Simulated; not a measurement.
CdF2:
```
CELL_PARAMETERS angstrom
      0.00000     2.64872     2.64872
      2.64872     0.00000     2.64872
      2.64872     2.64872     0.00000
ATOMIC_POSITIONS crystal
  Cd 0.00000 0.00000 0.00000
  F  0.25000 0.25000 0.25000
  F  0.75000 0.75000 0.75000
```

Tensor components refer to the Cartesian frame of this cell.

Task: Give the high-frequency dielectric tensor and the Born effective charge tensors of the independent atoms from DFPT, LDA in a plane-wave PAW code.

Result: 
ε∞:
```
2.93  0.00  0.00
0.00  2.93  0.00
0.00  0.00  2.93
```
Z* of atom 1 (Cd), rows: field, columns: displacement, in e:
```
2.46  0.00  0.00
0.00  2.46  0.00
0.00  0.00  2.46
```
Z* of atom 2 (F), rows: field, columns: displacement, in e:
```
-1.23   0.00   0.00
 0.00  -1.23   0.00
 0.00   0.00  -1.23
```

Space group Fm-3m (fluorite). The LDA relaxation kept the symmetry of its start; phonons on a q-mesh show no instability. Spin–orbit coupling is left out wherever it is not named.

Potentials: the later of the program's two PAW sets.
